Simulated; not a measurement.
A starting guess for NiGe:

```
CELL_PARAMETERS angstrom
      2.88145     0.00000     0.00000
      0.00000     2.88145     0.00000
      0.00000     0.00000     2.88145
ATOMIC_POSITIONS crystal
  Ni 0.00000 0.00000 0.00000
  Ge 0.50000 0.50000 0.50000
```
Starting moments (μB, in the order of the atoms Ni Ge): 2.0 0.0.

Q: What pressure does r²SCAN (plane waves, PAW) find here?

A: 10.5 GPa.

Q: Cell and atoms are relaxed under the start's symmetry. What changes?

A: The volume grows by 6.2 % and the energy changes by -24 meV/atom; space group Pm-3m. Structure at the end of this first relaxation, on a coarse k-mesh:
```
CELL_PARAMETERS angstrom
      2.93966     0.00000     0.00000
      0.00000     2.93966     0.00000
      0.00000     0.00000     2.93966
ATOMIC_POSITIONS crystal
  Ni 0.00000 0.00000 0.00000
  Ge 0.50000 0.50000 0.50000
```

A made-up cell: these elements were put on the sites of a structure type; neither database checked (COD, Materials Project) lists it. COD files the formula under space group No. 62, so this cell is another polymorph or a model. Whether it is the stable phase at ambient conditions was not checked. The r²SCAN relaxation kept the symmetry of its start; whether a distortion lowers the energy is not shown. The workflow began spin-polarised and lost its moments.

Potentials: the earlier of the program's two PAW sets. The files were generated under PBE; for other functionals the program regenerates the frozen cores, and for LDA and PBEsol the local potential too.
